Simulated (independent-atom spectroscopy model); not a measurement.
Calculated for a thin film: kinematic factor at the mean atomic weight, Rutherford cross section in the laboratory frame with L'Ecuyer screening, area = atoms × cross section. Energy loss, isotope splitting and nuclear resonances are left out, resolution is ideal, and atoms about as light as the ion give no peak. Conditions: 0.3 MeV ¹H ions, scattering angle 165°.

Question: Which composition gives this spectrum?

| energy (keV) | relative intensity |
| --- | --- |
| 290.4 | 32.4 |
| 293.2 | 100.0 |

In this model the signal per atom, relative to the largest, is 0.540 for the peak at 290.4, 1.00 for the peak at 293.2.

A. Yb₁₀Sb
B. YbSb
C. YbSb₂
D. Yb₅Sb₃

Answer: D. Assignments: 290.4 Sb, 293.2 Yb. Intensity over signal per atom gives Sb 32.4/0.540 ≈ 60, Yb 100.0/1.00 ≈ 100, in the ratio 3 : 5.
